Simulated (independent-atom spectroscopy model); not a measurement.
Line intensities are computed for a thin foil, without absorption or detector efficiency. Only a fixed set of main lines is modelled (Kα, Kβ; from Sc Lℓ, Lη, Lα, Lβ1-4,6,15, Lγ1-3; from Gd Mα and Mβ, which are rough), and Siegbahn partners within 80 eV are merged at their weighted mean. Lines under 0.5 % are left out. Conditions: 80 keV beam, spectrum up to 20 keV.

Q: Every element of the compound shows at least one peak. Which elements are present, and in what ratio?

| energy (keV) | relative intensity |
| --- | --- |
| 0.677 | 100.0 |
| 0.743 | 1.9 |
| 0.851 | 25.9 |
| 0.868 | 7.1 |
| 0.940 | 1.4 |
| 3.313 | 26.0 |
| 3.590 | 3.0 |
| 3.795 | 1.8 |
| 4.142 | 0.57 |
| 4.285 | 46.3 |
| 4.620 | 20.5 |
| 4.690 | 8.1 |
| 4.935 | 7.0 |
| 5.281 | 3.2 |
| 5.549 | 1.8 |
| 7.472 | 22.8 |
| 8.265 | 3.1 |

In this model the signal per atom, relative to the largest, is 0.642 for the peak at 0.677, 0.996 for the peak at 0.851, 1.00 for the peak at 3.313, 0.892 for the peak at 4.285.

A: Cs₂KNiF₆. Assignments: 0.677 F Kα1,2, 0.743 Ni Lℓ, 0.851 Ni Lα1,2, 0.868 Ni Lβ1, 0.940 Ni Lβ3,4, 3.313 K Kα1,2, 3.590 K Kβ1,3, 3.795 Cs Lℓ, 4.142 Cs Lη, 4.285 Cs Lα1,2, 4.620 Cs Lβ1, 4.690 Cs Lβ3,4, 4.935 Cs Lβ2,15, 5.281 Cs Lγ1, 5.549 Cs Lγ2,3, 7.472 Ni Kα1,2, 8.265 Ni Kβ1,3. Intensity over signal per atom gives F 100.0/0.642 ≈ 160, Ni 25.9/0.996 ≈ 26, K 26.0/1.00 ≈ 26, Cs 46.3/0.892 ≈ 52, in the ratio 6 : 1 : 1 : 2.
